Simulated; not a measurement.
NbCuN2:
```yaml
crystal:
  lattice:
    - [1.56068, 0.90106, 5.76670]
    - [-1.56068, 0.90106, 5.76670]
    - [0.00000, -1.80212, 5.76670]
  atoms:
    - { symbol: Nb, position: [0.50000, 0.50000, 0.50000] }
    - { symbol: Cu, position: [0.00000, 0.00000, 0.00000] }
    - { symbol: N, position: [0.10530, 0.10530, 0.10530] }
    - { symbol: N, position: [0.89470, 0.89470, 0.89470] }
```

Relaxed with PBEsol. Special points in fractions of this cell's reciprocal vectors: Γ (0.000, 0.000, 0.000); T (0.500, 0.500, 0.500); H2 (0.817, 0.183, 0.500); H0 (0.500, -0.183, 0.183); L (0.500, 0.000, 0.000); S0 (0.341, -0.341, 0.000); S2 (0.659, 0.000, 0.341); F (0.500, 0.000, 0.500).

### Question
List the band energies nearest the valence-band maximum at these points for the unnamed program at the PBEsol with spin–orbit coupling level (PAW).

### Answer
In eV from the valence-band maximum; about four levels below and three above (degenerate sets whole), none deeper than 8.9 eV; points with the same levels are listed once.

```json
[
 {"k": "Γ", "below": "-1.11 -1.11 -1.06 -1.06", "above": "0.66 0.66 0.68 0.68"},
 {"k": "T", "below": "-0.08 -0.08 0.00 0.00", "above": "0.60 0.60 0.62 0.62"},
 {"k": "H2", "below": "-1.05 -1.05 -0.75 -0.75", "above": "0.96 0.96 2.52 2.52"},
 {"k": "L", "below": "-0.59 -0.59 -0.47 -0.47", "above": "0.10 0.10 2.54 2.54"},
 {"k": "S0", "below": "-0.99 -0.99 -0.75 -0.75", "above": "0.94 0.94 2.59 2.59"},
 {"k": "F", "below": "-1.65 -1.65 -1.02 -1.02", "above": "0.93 0.93 2.54 2.54"}
]
```

Space group R-3m. The start of the workflow was typed in or built on a structure type; neither database checked (COD, Materials Project) lists it. Its standing as an ambient phase is unchecked. Symmetry was held in the PBEsol relaxation; of distortions, only those at the zone centre were tested. The workflow began spin-polarised and lost its moments.

Potentials: the earlier of the program's two PAW sets. The files were generated under PBE; for other functionals the program regenerates the frozen cores, and for LDA and PBEsol the local potential too.
